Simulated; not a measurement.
Rb$_{2}$S (anti-fluorite)

```cif
data_Rb8S4
_chemical_formula_sum 'Rb8 S4'
_space_group_name_H-M_alt 'Fm-3m'
_space_group_IT_number 225
_space_group_name_Hall '-F 4 2 3'
_cell_length_a 7.67366
_cell_length_b 7.67366
_cell_length_c 7.67366
_cell_angle_alpha 90.000
_cell_angle_beta 90.000
_cell_angle_gamma 90.000
loop_
_atom_site_label
_atom_site_type_symbol
_atom_site_symmetry_multiplicity
_atom_site_Wyckoff_symbol
_atom_site_fract_x
_atom_site_fract_y
_atom_site_fract_z
_atom_site_occupancy
Rb1 Rb 8 c 0.25000 0.25000 0.25000 1
S1 S 4 a 0.00000 0.00000 0.00000 1
```
(The calculation used a cell of 3 atoms; values per cell refer to that cell.)

Two coordinates are scanned: the volume, and the ratio of the stretch along z (the conventional c axis) to the stretch across it. Atoms keep their fractional coordinates.

Level of theory: PBEsol (plane waves to 420 eV, PAW, scalar-relativistic). k mesh 8×8×8 (Γ-centred), Fermi-Dirac smearing 0.05 eV. Energies are smeared free energies. Compression counts positive. Rb2S was relaxed with its symmetry unable to fall. ΔE is measured from the relaxed starting cell.

ΔE (meV/atom), with V/V₀ across and (c/a)/(c/a)₀ down:

```
(c/a)/(c/a)₀ \ V/V₀  0.920  0.947  0.973  1.000  1.027  1.053  1.080
-------------------  -----  -----  -----  -----  -----  -----  -----
0.880                 39.2   31.1   26.8   26.0   28.0   32.5   39.2
0.920                 25.4   16.8   12.2   11.0   12.7   16.9   23.3
0.960                 17.8    9.0    4.1    2.7    4.1    8.2   14.4
1.000                 15.4    6.5    1.5    0.0    1.4    5.4   11.5
1.040                 17.6    8.8    4.0    2.5    4.0    8.0   14.2
1.080                 24.2   15.7   11.1    9.9   11.6   15.8   22.1
1.120                 35.0   26.9   22.7   21.9   23.9   28.4   35.0
```

σxx (GPa), with V/V₀ across and (c/a)/(c/a)₀ down:

| (c/a)/(c/a)₀ \ V/V₀ | 0.920 | 0.947 | 0.973 | 1.000 | 1.027 | 1.053 | 1.080 |
|---|---|---|---|---|---|---|---|
| 0.880 | 0.75 | 0.08 | -0.49 | -0.98 | -1.40 | -1.76 | -2.07 |
| 0.920 | 1.15 | 0.47 | -0.11 | -0.61 | -1.04 | -1.41 | -1.73 |
| 0.960 | 1.48 | 0.80 | 0.22 | -0.29 | -0.72 | -1.10 | -1.42 |
| 1.000 | 1.77 | 1.09 | 0.50 | 0.00 | -0.44 | -0.82 | -1.14 |
| 1.040 | 2.02 | 1.35 | 0.76 | 0.26 | -0.17 | -0.55 | -0.88 |
| 1.080 | 2.25 | 1.58 | 1.01 | 0.51 | 0.08 | -0.30 | -0.62 |
| 1.120 | 2.46 | 1.81 | 1.24 | 0.75 | 0.32 | -0.05 | -0.37 |

What the scan shows:

```
Quantity                                                                                                                                 Value
------------------------------------------------------  --------------------------------------------------------------------------------------
Shear modulus C′ = (C11 − C12)/2 (fit, atoms clamped)                                                                                 10.3 GPa
Lowest place on the grid                                                                     V/V₀ = 1.000, (c/a)/(c/a)₀ = 1.000 (0.0 meV/atom)
Highest place on the grid, met at several equal points  V/V₀ = 0.920, (c/a)/(c/a)₀ = 0.880; V/V₀ = 1.080, (c/a)/(c/a)₀ = 0.880 (39.2 meV/atom)
```

(A scan under strain: stresses follow from slopes of the energy per volume, elastic moduli from its curvatures.)
